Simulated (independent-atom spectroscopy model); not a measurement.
**Data sheet for CaMgNiH₄ from an independent-atom model**

Density 2.781 g/cm³ (from a DFT-relaxed cell); formula mass 127 g/mol; mass fractions Ca 31.5 %, Mg 19.1 %, Ni 46.2 %, H 3.2 %.

**Core-loss edges.** Calculated core-loss signals from Born partial cross sections, each subshell integrated from its own tabulated edge; fine structure, white lines and giant resonances are missing. Listed are K, p, d and f edges from 35 to 3200 eV; where a pair is split by more than 0.35 of the window only the lower edge is given, and overlap of windows is ignored.

Conditions: 100 keV beam, collection semi-angle 20 mrad, window 50 eV.

```tsv
edge (eV)	assignment	relative intensity	cross section (b)
49	Mg L2,3	100.0	200000
66	Ni M2,3	12.3	24500
346	Ca L2,3	5.3	10500
853	Ni L2,3	0.60	1190
1303	Mg K	0.063	125
```

**X-ray optical constants.** Calculated from Henke scattering factors for independent atoms, n = 1 − δ + iβ; rough below about 100 eV and near edges. The attenuation length counts photoabsorption alone, and no critical angle is given where β exceeds 0.3 δ.

| hν (eV) | δ | β | attenuation length (μm) | critical angle (°) |
| --- | --- | --- | --- | --- |
| 52.8 | 6.809e-02 | 2.863e-02 | 0.0653 | – |
| 84.7 | 2.504e-02 | 2.380e-02 | 0.0489 | – |
| 91.84 | 2.361e-02 | 2.145e-02 | 0.0501 | – |
| 183.3 | 9.664e-03 | 5.099e-03 | 0.106 | – |
| 277 | 4.656e-03 | 1.668e-03 | 0.214 | – |
| 524.9 | 1.630e-03 | 5.502e-04 | 0.342 | – |
| 929.7 | 5.241e-04 | 2.195e-04 | 0.483 | – |
| 2110 | 1.293e-04 | 1.764e-05 | 2.65 | 0.921 |
| 9251.7 | 6.707e-06 | 4.718e-07 | 22.6 | 0.210 |
| 12900 | 3.525e-06 | 1.388e-07 | 55.1 | 0.152 |

The total electron density is 0.843 per Å³.

**Photoelectron survey.** Simulated without chemical shifts from Dirac-Slater cross sections, dipole angular factors and TPP-2M paths; analyser transmission is flat. The TPP-2M gap parameter is set to 0, which shortens the paths if the solid is an insulator. At this photon energy non-dipole terms are ignored and TPP-2M is extrapolated. Listed are full shells bound by more than 14 eV, with kinetic energy above 150 eV and area above 1 % of the strongest (a doublet is listed only if both partners pass the cuts on binding and kinetic energy, and then whole if its stronger partner passes 1 %); Auger lines and the 2s levels of N, O and F are left out, and shallow levels are bands in real solids.

Conditions: photon energy 5414.7 eV, 45° between source and analyser.

```csv
binding energy (eV),assignment,relative intensity
25.4,Ca 3p,1.5
44.3,Ca 3s,2.6
66.2,Ni 3p3/2,6.3
68.0,Ni 3p1/2,3.4
88.6,Mg 2s,2.8
110.8,Ni 3s,8.3
346.2,Ca 2p3/2,8.4
349.7,Ca 2p1/2,4.4
438.4,Ca 2s,18.9
852.7,Ni 2p3/2,43.7
870.0,Ni 2p1/2,23.4
1008.6,Ni 2s,48.9
1303.0,Mg 1s,39.4
4038.5,Ca 1s,100.0
```

**Electron mean free paths.** Calculated: TPP-2M for λ, Dirac partial waves of free atoms for elastic scattering, and the effective attenuation length L = λ(1 − 0.738 ω), ω being the single-scattering albedo. The TPP-2M gap parameter is set to 0, which shortens the paths if the solid is an insulator. Both formulas are extrapolated above 2 keV.

TPP-2M valence count per formula unit: 18; free-electron plasmon energy 18.1 eV.

| energy (eV) | inelastic λ (nm) | elastic (nm) | transport (nm) | albedo | attenuation length (nm) |
| --- | --- | --- | --- | --- | --- |
| 100 | 0.525 | 0.421 | 1.03 | 0.338 | 0.394 |
| 300 | 0.952 | 0.735 | 2.61 | 0.268 | 0.764 |
| 413 | 1.18 | 0.889 | 3.77 | 0.239 | 0.974 |
| 500 | 1.35 | 0.996 | 4.70 | 0.224 | 1.13 |
| 1200 | 2.63 | 1.72 | 15.2 | 0.148 | 2.34 |
| 5000 | 8.42 | 4.68 | 132 | 0.060 | 8.05 |
| 9660 | 14.7 | 7.83 | 391 | 0.036 | 14.3 |
| 10000 | 15.2 | 8.04 | 413 | 0.035 | 14.8 |
